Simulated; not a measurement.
## What DFT gives for YbMn$_{2}$As$_{2}$

```
CELL_PARAMETERS angstrom
2.13117 3.69129 0.00000
-2.13117 3.69129 0.00000
0.00000 0.00000 7.02388
ATOMIC_POSITIONS crystal
As 0.33330 0.33340 0.26000
As 0.66670 0.66660 0.74000
Mn 0.33330 0.33340 0.62000
Mn 0.66670 0.66660 0.38000
Yb 0.00000 0.00000 0.00000
```

Single point with PBE, no spin polarisation. Cutoff 420 eV, PAW datasets, 6×6×4 Γ-centred k mesh, fermi-dirac filling (width 0.1 eV).

- Stress: The pressure is -16.1 GPa (compression positive), so with the atoms held at these fractions the cell would first shrink; the forces are large, so a full relaxation may end otherwise.
- At the Fermi level: It is a metal, with about 11 states/eV a cell as the mean within 0.25 eV of the Fermi level, mostly Mn d (87 %).
- Forces: The largest is on As1 (and as large on other atoms): 1.53 eV/Å, components (0.00, 0.00, 1.53). It makes 0° with the line to a nearest neighbour, Mn3 at 2.53 Å, pointing towards it.
- Contacts: As–Mn at 2.53 Å: least valence density 0.39 e/Å³ and ELF 0.38 there. Mn–Mn at 2.98 Å: least valence density 0.20 e/Å³ and ELF 0.37 there. Yb–As at 3.06 Å: least valence density 0.16 e/Å³ and ELF 0.14 there. Both are smooth PAW fields, read partly inside the augmentation spheres.

Origin: a database entry at a rescaled volume. Caveats: no spin polarisation, so a magnetic state may lie lower; atoms or cell far from equilibrium; f levels without a U or exact exchange are poorly placed.

Timing: the run behind this (5 atoms in its input) took 2 min of wall time on one thread (processor not recorded). The program was a development build.
